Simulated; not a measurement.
Data:

TiPbO3:
```
TiPbO3
1.0
    3.80753     0.00000     0.00000
    0.00000     3.80753     0.00000
    0.00000     0.00000     4.68930
Ti Pb O
1 1 3
Direct
  0.50000   0.50000   0.59782
  0.00000   0.00000   0.15631
  0.00000   0.50000   0.48626
  0.50000   0.00000   0.48626
  0.50000   0.50000   0.96354
```

This is the HSE06-relaxed structure.

Problem. All from the unnamed program at the HSE06 level (PAW), unless another level is named. Estimate the smallest direct gap on the standard path.

Solution. 3.97 eV.

Problem. Predict the valence-band maximum.

Solution. at X.

Problem. What about the conduction-band minimum?

Solution. at Z.

Space group P4mm. Its axis ratio c/a = 1.23 departs by over 6 % from that of the usual cell of this phase: another minimum, or an error of the functional. The HSE06 relaxation kept the symmetry of its start; whether a distortion lowers the energy is not shown. No spin polarisation was allowed. The hybrid was solved on a coarse mesh, the path and, where they were found, the r²SCAN edge points; its band edges are the extreme levels among these. Scalar-relativistic: spin–orbit coupling is off unless named, which matters more the heavier the elements.

Potentials: the earlier of the program's two PAW sets.
